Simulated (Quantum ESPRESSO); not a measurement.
H4NF, space group P6₃mc (No. 186):

```
FH4N
1.0
    4.40767     0.00000     0.00000
   -2.20383     3.81715     0.00000
    0.00000     0.00000     7.13632
H N F
8 2 2
Direct
  0.53388   0.06775   0.92669
  0.46613   0.53388   0.42669
  0.93225   0.46613   0.92669
  0.46613   0.93225   0.42669
  0.53388   0.46613   0.92669
  0.06775   0.53388   0.42669
  0.33333   0.66667   0.22863
  0.66667   0.33333   0.72863
  0.33333   0.66667   0.37471
  0.66667   0.33333   0.87471
  0.33333   0.66667   0.99764
  0.66667   0.33333   0.49764
```
The cell was made here from a computed Materials Project entry: H1 and its equivalents moved by 0.04 Å along (0.00, -0.76, 0.65), space group kept. The parent is H4NF in P6₃mc; whether this form has been observed was not checked. Stability against distortions was not tested.

```tsv
site	Wyckoff letter	site symmetry
H1	c	m
H2	b	3m
N	b	3m
F	b	3m
```

Cores are frozen. Against all-electron runs on small test molecules, this scheme's |Vzz| missed by −3 to +1 % on H, −6 to +4 % (−29 % in KF) on F.

### Question
Where does symmetry force the field gradient to vanish or to be axial, and what does PBE PAW (JTH datasets; density from pw.x of a modified build of Quantum ESPRESSO, gradients reconstructed from it by a script) give?

### Answer
```
site                                by symmetry  Vzz (a.u.)   η_Q
----  -----------------------------------------  ----------  ----
H1                                    η is free       0.178  0.01
H2    axial, η = 0 (an axis of order 3 or more)       0.251  0.00
N     axial, η = 0 (an axis of order 3 or more)  under 0.02     –
F     axial, η = 0 (an axis of order 3 or more)      -0.074  0.00
```
